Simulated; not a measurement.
# La3B2 and its competing phases

Theory: DFT PBE, scalar-relativistic, plane waves, PAW. All cells share a 420 eV cutoff and Γ-centred k meshes spaced at most about 0.3 Å⁻¹ (about 0.25 or finer for metals, 2π included). No spin polarisation.

Energies over the elements count from the elements' standard structures at the same level, with no fitted energy shifts.

All energies are static (0 K, no zero-point motion).

The competitors are the elements and 2 reference phases of this chemical system (from databases or known types: LaB4, LaB6), relaxed at the same level; other known phases may be missing.

The candidate was reached from: a relaxed cell, shaken at random and relaxed again.

Space group P-3m1 (No. 164). a = 4.936 Å, b = 4.936 Å, c = 5.559 Å, α = 90.00°, β = 90.00°, γ = 120.00°
```tsv
atom	site	symmetry	x	y	z
La	1b	-3m.	0.0000	0.0000	0.5000
La	2d	3m.	0.6667	0.3333	0.1973
B	2d	3m.	0.6667	0.3333	0.7029
```

The lowest competing mixture at this composition:

```
phase       space group             source  share of atoms  ΔE_f (eV/atom)
   La                 -            element          0.5000           0.000
 LaB4  P4/mbm (No. 127)  Materials Project          0.5000          -0.565
```

**Question.** What are the hull's energy here, the candidate's formation energy and its margin?

**Answer.** The hull lies at -0.282 eV/atom, the weighted sum of the last column. The candidate has 0.237 eV/atom, which is 0.52 eV/atom above it. The candidate matches no cell in the subsets of the Crystallography Open Database and the Materials Project at hand. The margin is far too high for a likely synthesis.
